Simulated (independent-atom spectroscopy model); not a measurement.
Model calculation of the refractive index n = 1 − δ + i β from Henke atomic scattering factors, independent atoms; the tables cover 30 eV to 30 keV.

The intended calculation: Ba₂EuSbO₆, density 6.998 g/cm³, photon energy 1253.6 eV.

Question: This was typed. What does the program do?

```yaml
formula: Ba6EuSbO2
density: 6.998   # g/cm3
photon_energy: 1253.6   # eV
```

Answer: It runs and returns δ = 5.428e-04, β = 3.550e-04. The atom counts were typed in reverse order, Ba₆EuSbO₂ for Ba₂EuSbO₆. The sound input gives δ = 5.905e-04 and β = 3.389e-04.
